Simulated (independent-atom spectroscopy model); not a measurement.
# Ta₅Si₃N: X-ray fluorescence

Material: Ta₅Si₃N, density 12.712 g/cm³ (from a DFT-relaxed cell). Calculated with the Sherman equation for a thick sample under monochromatic light: primary fluorescence only, ideal detector. Only a fixed set of main lines is modelled (Kα, Kβ; from Sc Lℓ, Lη, Lα, Lβ1-4,6,15, Lγ1-3; from Gd Mα and Mβ, which are rough), and Siegbahn partners within 80 eV are merged at their weighted mean. Lines under 1 keV or 0.3 % are left out.

Input settings:

```yaml
task: "xrf"
elements: ["Ta", "Si", "N"]
counts: [5, 3, 1]
density: 12.712   # g/cm^3
photon_energy: 20.216   # keV
incidence_angle: 30   # deg
take_off_angle: 60   # deg
```

Conditions: 20.216 keV photons, incidence 30°, take-off 60° from the surface.

```csv
energy (keV),assignment,relative intensity,depth (μm)
1.709,"Ta Mα1,2",3.6,0.56
1.766,Ta Mβ,0.74,0.33
7.173,Ta Lℓ,3.8,2.3
8.140,"Ta Lα1,2",100.0,2.8
8.428,Ta Lη,1.8,2.9
9.213,Ta Lβ4,13.6,3.3
9.316,Ta Lβ6,1.3,3.4
9.343,Ta Lβ1,77.3,3.4
9.488,Ta Lβ3,18.0,3.5
9.651,"Ta Lβ2,15",22.2,3.5
10.895,Ta Lγ1,10.5,2.5
11.251,"Ta Lγ2,3",5.1,2.2
```

The depth is the 1/e sampling depth of each line in this geometry.

No peak is listed for Si, N: its lines are not excited, lie outside the range or fall under the cut.
